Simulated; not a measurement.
Relaxed-ion elastic tensor of AlH3 in space group R-3c (No. 167; Al on 6b, H on 18e) in GPa (Voigt order), plane-wave PAW PBEsol; density 1.55 g/cm³, 8.02 Å³ per atom.

```
       1     2     3      4      5      6
-  -----  ----  ----  -----  -----  -----
1   86.5  -9.7  19.2  -17.4    0.0    0.0
2   -9.7  86.5  19.2   17.4    0.0    0.0
3   19.2  19.2   123    0.0    0.0    0.0
4  -17.4  17.4   0.0   57.2    0.0    0.0
5    0.0   0.0   0.0    0.0   57.2  -17.4
6    0.0   0.0   0.0    0.0  -17.4   48.1
```

Q: Is the crystal mechanically stable?

A: Yes: the smallest eigenvalue of C is 34.7 GPa.

Q: Work out the Voigt, Reuss and Hill averages.

A: K_V = 39.3, K_R = 35.4, K_H = 37.3; G_V = 50.3, G_R = 44.2, G_H = 47.3 GPa.

Q: Give Young's modulus, Poisson's ratio, Pugh's ratio and the universal anisotropy index.

A: E = 9KG/(3K + G) = 99.7 GPa; ν = 0.05; K/G = 0.79 (brittle by the Pugh limit of 1.75); A_U = 5G_V/G_R + K_V/K_R − 6 = 0.80.

Q: Estimate the sound speeds and the Debye temperature.

A: v_l = √((K + 4G/3)/ρ) = 8040 m/s, v_t = √(G/ρ) = 5520 m/s, mean 6010 m/s; Θ = (h/k)(3n/4πV)^(1/3) v_m = 894 K.

Q: Solve the Christoffel equation for the three sound speeds along x, y, z.

A: Eigenvalues of C_ijkl n_j n_l equal ρv². In km/s, slowest first: x 4.72, 6.74, 7.46; y 5.57, 5.62, 7.80; z 6.07, 6.07, 8.90.

Q: How much does each axis shrink under pressure?

A: Linear compressibilities β_i = Σ_j S_ij (j = 1 to 3): x 12, y 12, z 4.4 per TPa.

The first step of the workflow began from a Materials Project structure, measured or hypothetical; the Crystallography Open Database files this formula in space group No. 167, but the cells were not matched. Its standing as an ambient phase is unchecked. Symmetry was held in the PBEsol relaxation; whether a distortion lowers the energy is not shown.

Potentials: the later of the program's two PAW sets.
